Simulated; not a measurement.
Here is the system:

HfTe (CsCl type, Pm-3m), a = 3.494 Å, b = 3.494 Å, c = 3.494 Å, α = 90.00°, β = 90.00°, γ = 90.00°.

This is the PBEsol-relaxed structure.

### Question
All from DFT-PBEsol with PAW potentials, unless another level is named. Predict the bulk modulus (Birch–Murnaghan fit).

### Answer
119 GPa.

### Question
Next, the highest zone-centre frequency?

### Answer
123 cm⁻¹.

### Question
Predict the elastic constants (relaxed ions, GPa).

### Answer
C11 = 254, C12 = 50.9, C44 = 91.8.

A made-up cell: these elements were put on the sites of a structure type; neither database checked (COD, Materials Project) lists it. Whether it is the stable phase at ambient conditions was not checked. The cell was relaxed with PBEsol under the symmetry of its start; of distortions, only those at the zone centre were tested. The run is not spin-polarised. As this level gives no gap, shear constants depend on the k-mesh and smearing (Fermi–Dirac, 0.1 eV here). As this level gives no gap, phonon frequencies hold no LO–TO term and depend on the k-mesh and smearing (Fermi–Dirac, 0.1 eV here). Scalar-relativistic: spin–orbit coupling is off unless named, which matters more the heavier the elements.

Potentials: the earlier of the program's two PAW sets. The files were generated under PBE; for other functionals the program regenerates the frozen cores, and for LDA and PBEsol the local potential too.
